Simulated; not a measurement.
Input file for the unnamed code:

Unnamed-code input:
```yaml
crystal:
  lattice:
    - [0.0, 1.739375782, 1.739375782]
    - [1.739375782, 0.0, 1.739375782]
    - [1.739375782, 1.739375782, 0.0]
  atoms:
    - { symbol: Ni, position: [0.0, 0.0, 0.0], spin: 0.8 }
kpoints:
  mp_grid: { grid: [20, 20, 20] }
  band_path:
    path:
      - [[0.0, 0.0, 0.0], [0.5, 0.0, 0.5], [0.625, 0.25, 0.625]]  # Γ-X-U
      - [[0.375, 0.375, 0.75], [0.0, 0.0, 0.0], [0.5, 0.5, 0.5], [0.5, 0.25, 0.75], [0.5, 0.0, 0.5]]  # K-Γ-L-W-X
    npoints: 18
hamiltonian:
  xc: r2scan
  pseudopotentials: { kind: paw }
magnetization: { spin_polarized: true }
scf:
  n_extra_bands: 9
  convergence: { dr2_threshold: 0.0000000001 }
  occupations: { method: gaussian, width: 0.1 }
checkpoint: { write: metal.run }
output:
  forces: true
  stress: true
  eigenvalues: true
  cutoff_correction: 700 eV
  dos:
    e_range: [-15.0, 12.0]
    de: 0.05
    nscf_kmesh: { grid: [31, 31, 31] }
    projected: { site_lists: { cell: [Ni] } }
```

Output (shortened):

```
Pseudopotentials: kind: paw
Pseudopotential: Ni, paw, valence charge 18
Functional definition: r2SCAN
Crystal: 1 atoms, lattice volume = 10.525 Å³
Basis set: ecut = 500 eV, 283 PW (Γ), exchange–correlation on 72×72×72 points (64 copies of the dense FFT grid, shifted against one another)
Bands: 18, of which v1, the nominal top of the filled ones, is band 9 counted from 1 (8 counted from 0)
Symmetry: 48 space group operations
Space group: Fm-3m (ITA 225), of the structure as read, at distance tolerance 2.2e-5 Å
k-points: 256 of 8000
PAW frozen core: Ni, regenerated for the run's functional
Initial density: superposition of atomic densities (chi_scale 0.1, normalization cell)
Starting moments: Σ|m| = 0.8 μB on 1 of 1 site
Initial wavefunctions: pseudopotential atomic-orbital guess
Eigensolver: davidson
Functional: x = r2scan, c = r2scan; τ floored in thin density (d = 2e-4 eV/Å³)
iter 1 solved again at ethr=2.69e-3 eV; its pass at ethr=3.10e-3 eV (dr2=4.85e-1 eV) is discarded
SCF iter   1: F=—  HF=-5844.414212 eV  |F-HF|=—  |Δ(HF+E_count)|=         —  Δρ=7.28e-2 (↑1.43e-2 ↓7.28e-2)  dr2=2.94e-1  dr2_τ=5.27e-3  dr2_m=1.57e-1  M=0.865 μB ∫|m|=0.938 μB  β_m=1.00  ethr=2.69e-3  ⟨swp⟩=3.5  Hψ=70711  notcnv=0
Mixer restart at iter 1: flushing history
all-band conjugate gradients solve this SCF's bands
preconditioner: auto → none
SCF iter   2: F=—  HF=-5844.101275 eV  |F-HF|=—  |Δ(HF+E_count)|=         —  Δρ=9.10e-2 (↑4.25e-2 ↓9.10e-2)  dr2=1.75e-1  dr2_τ=2.70e-3  dr2_m=3.92e-1  M=1.152 μB ∫|m|=1.329 μB  β_m=1.00  ethr=1.63e-3  ⟨swp⟩=3.9  Hψ=23536  notcnv=0  defer=467
Mixer restart at iter 2: flushing history
SCF iter   3: F=—  HF=-5845.898081 eV  |F-HF|=—  |Δ(HF+E_count)|=    1.80e0  Δρ=1.98e-1 (↑7.54e-2 ↓1.98e-1)  dr2=4.26e0  dr2_τ=4.78e-3  dr2_m=4.04e-1  M=0.757 μB ∫|m|=0.945 μB  β_m=0.87  ethr=2.78e-4  ⟨swp⟩=3.0  Hψ=22593  notcnv=0  defer=1684
SCF iter   4: F=—  HF=-5845.174996 eV  |F-HF|=—  |Δ(HF+E_count)|=   7.23e-1  Δρ=4.76e-2 (↑2.94e-2 ↓4.76e-2)  dr2=2.72e-1  dr2_τ=1.13e-2  dr2_m=1.01e-2  M=0.876 μB ∫|m|=1.069 μB  β_m=1.00  ethr=2.78e-4  ⟨swp⟩=4.0  Hψ=24975  notcnv=0  defer=1698  κ⁻¹=1.0e0(r=1)
SCF iter   5: F=—  HF=-5845.146934 eV  |F-HF|=—  |Δ(HF+E_count)|=   2.81e-2  Δρ=2.00e-2 (↑1.08e-2 ↓2.00e-2)  dr2=6.47e-2  dr2_τ=6.21e-5  dr2_m=2.51e-3  M=0.821 μB ∫|m|=1.015 μB  β_m=1.00  ethr=2.78e-4  ⟨swp⟩=2.9  Hψ=21997  notcnv=0  defer=1702  κ⁻¹=1.2e-3(r=2)…
SCF iter   6: F=—  HF=-5845.210048 eV  |F-HF|=—  |Δ(HF+E_count)|=   6.31e-2  Δρ=1.31e-2 (↑5.19e-3 ↓1.31e-2)  dr2=2.20e-2  dr2_τ=3.19e-5  dr2_m=2.03e-3  M=0.806 μB ∫|m|=0.996 μB  β_m=1.00  ethr=2.78e-4  ⟨swp⟩=1.9  Hψ=12311  notcnv=0  defer=1703  κ⁻¹=9.9e-5(r=3)…
SCF iter   7: F=—  HF=-5845.273480 eV  |F-HF|=—  |Δ(HF+E_count)|=   6.34e-2  Δρ=4.68e-3 (↑1.61e-3 ↓4.68e-3)  dr2=1.93e-3  dr2_τ=5.89e-6  dr2_m=4.20e-4  M=0.779 μB ∫|m|=0.961 μB  β_m=1.00  ethr=1.22e-4  ⟨swp⟩=2.3  Hψ=15761  notcnv=0  defer=1703  κ⁻¹=1.7e-5(r=4)…
SCF iter   8: F=—  HF=-5845.291208 eV  |F-HF|=—  |Δ(HF+E_count)|=   1.77e-2  Δρ=1.25e-3 (↑1.25e-3 ↓7.84e-4)  dr2=4.51e-5  dr2_τ=5.20e-7  dr2_m=6.70e-5  M=0.760 μB ∫|m|=0.930 μB  β_m=1.00  ethr=1.07e-5  ⟨swp⟩=2.3  Hψ=15486  notcnv=0  defer=1704  κ⁻¹=6.2e-7(r=5)…
SCF iter  19: F=-5845.292449 eV  HF=-5845.292449 eV  |F-HF|=2.73e-12  |Δ(HF+E_count)|=  7.82e-11  Δρ=1.76e-7 (↑9.57e-8 ↓1.76e-7)  dr2=4.50e-12  dr2_τ=6.60e-15  dr2_m=1.91e-13  M=0.750 μB ∫|m|=0.916 μB  ethr=1.00e-12  ⟨swp⟩=8.3  Hψ=43300  notcnv=0
SCF 1 converged in 19 iterations: F = -5845.292449 eV  dr2 = 4.50e-12
Stability not checked (another_mixer)
NSCF: frozen V_eff on 110 k-points
NSCF: frozen V_eff on 816 k-points
SCF converged after 19 iterations
Magnetization: 0.7505 μB (9.3752 up, 8.6248 down)
Absolute magnetization: 0.9170 μB (∫|ρ↑−ρ↓|, with the PAW one-centre terms)
Spin contamination: 0.0200 ħ² per cell (⟨S²⟩ above its minimum at these occupations)
Per-site moments (μB) at R_I (Å): [(0.8169205633506443, 1.0146876386491797)]
Free energy (F): -5845.292449 eV
Harris-Foulkes:  -5845.292449 eV  (|F-HF|=2.73e-12)
Internal energy: -5845.286017 eV  (E = F + TS)
E sigma→0 (E₀):  -5845.289233 eV
Entropy (-TS):   -0.006432 eV (-6.432 meV/atom)
Estimated correction to a cutoff of 700 eV: -0.001996 eV
Fermi energy:    18.884747 eV
--- Per-component energies (eV) ---
  E_band       = -298.276129
  E_kinetic    = 282.195930
  E_local      = -3387.663340  (includes V_loc(G=0)·N_el)
  E_nonlocal   = 639.977783
  E_hartree    = 1417.739231
  E_xc         = -78.967169
  E_vxc        = -117.252944  (∫ρ·V_xc dr)
  E_paw        = -1643.802760  (= ΣΔE_a)
  E_vpaw       = -559.712614  (= ΣTr[D̂ρ^β])
  E_aug_tail   = 0.000239  (compensation charges beyond the density's cutoff)
  E_vtau       = 8.700192  (kinetic-family band-sum trace: ∫τ·v_τ [+ j·A + Jᵃ·Aᵃ] dr)
  E_ewald      = -3074.465862
  E_core_change = -0.300069  (= ΣΔE_core)
  E_smearing   = -0.006432  (= −TS)
  E_closure    =  0.000000  (closes the sum)
  Σ components = -5845.292449   (vs F -5845.292449, Δ=0.00e0)
  [band-id]    e_kinetic+e_local+e_nonlocal+2·e_hartree+e_vxc+e_vpaw+e_augmentation_tail+e_vtau = -298.276291   (vs E_band -298.276129, Δ=-1.62e-4)
--- Forces (eV/Å), atoms counted from 1 ---
  atom   1  Ni     0.00000000     0.00000000     0.00000000
  max |Σ_I F_I| component: 0.0 eV/Å
--- Stress (GPa, compression-positive) ---
       -0.002928       0.000000       0.000000
        0.000000      -0.002928       0.000000
        0.000000       0.000000      -0.002928
  P = ⅓ Tr σ = -0.0029 GPa (-0.029 kbar)
  The stress holds the Pulay correction. Without it, at fixed plane waves, as pw.x and ABINIT print it: P = -0.1856 GPa
  The stress includes an estimate of the error left by incomplete SCF convergence (largest component 0.0002 GPa).
--- Band table (eV; the first three rows and the last of 512) ---
  k-point 0 ↑: bands = ["-88.9754", "-47.7329", "-47.7329", "-47.7329", "9.1052", "15.7867", "15.7867", "15.7867", "17.1480", "17.1480", "43.4257", "47.8777", "47.8777", "47.8777", "50.4183", "50.4183", "50.4183", "53.9998"]
  k-point 1 ↑: bands = ["-88.9744", "-47.7390", "-47.7337", "-47.7337", "9.2095", "15.7601", "15.8102", "15.8102", "17.1379", "17.1379", "43.1264", "46.3735", "47.5802", "47.5802", "50.8348", "50.8348", "51.4468", "54.8182"]
  k-point 2 ↑: bands = ["-88.9716", "-47.7569", "-47.7363", "-47.7363", "9.5184", "15.6867", "15.8743", "15.8743", "17.1135", "17.1135", "41.7026", "44.9695", "46.9956", "46.9956", "51.7058", "51.7058", "51.8918", "57.3575"]
  k-point 255 ↓: bands = ["-87.5461", "-46.5521", "-46.5521", "-46.4770", "14.9596", "16.1880", "16.1880", "17.8407", "19.4755", "27.0736", "27.0736", "29.3610", "30.9259", "50.6394", "50.6394", "53.5356", "58.7125", "70.8424"]
  band table: 18 of 18 bands, residual norms ≤ 1.0e-3 eV
```

Cost: about 60 core-seconds (a rough figure) on shared cores.

Symmetry was held in the r²SCAN relaxation. Spin order of the final state: ferromagnetic, chosen from 3 collinear starts compared on coarse meshes (ties went to the first, and starts can fall back to one state), not a proven ground state. Textbook magnetic order: ferromagnetic. Other orbital occupations within this spin state were not tried. For itinerant 3d metals, meta-GGAs of the SCAN family and hybrids are commonly reported to give too large moments.

Potentials: the later of the program's two PAW sets.

The unnamed code is a plane-wave DFT program.
